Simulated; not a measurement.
TaC:
Space group Fm-3m (No. 225); a = 4.4395 Å, b = 4.4395 Å, c = 4.4395 Å, α = 90.00°, β = 90.00°, γ = 90.00°

| atom | site | symmetry | x | y | z |
|---|---|---|---|---|---|
| Ta | 4a | m-3m | 0.0000 | 0.0000 | 0.0000 |
| C | 4b | m-3m | 0.5000 | 0.5000 | 0.5000 |
(The calculation used a cell of 2 atoms; values per cell refer to that cell.)

Relaxed with PBEsol.

**Question.** Decompose the optical modes at the zone centre into irreducible representations, and say which are infrared and Raman allowed.

**Answer.** Point group m-3m: Γ_opt = T1u. Infrared: T1u. Raman: none.

**Question.** Assign frequencies (DFPT, DFT-PBEsol with PAW potentials).

**Answer.** T1u 563 cm⁻¹.

The cell was relaxed with PBEsol under the symmetry of its start. No spin polarisation was allowed. As this level gives no gap, phonon frequencies hold no LO–TO term and depend on the k-mesh and smearing (Fermi–Dirac, 0.1 eV here). Spin–orbit coupling is left out wherever it is not named.

Potentials: the earlier of the program's two PAW sets. The files were generated under PBE; for other functionals the program regenerates the frozen cores, and for LDA and PBEsol the local potential too.
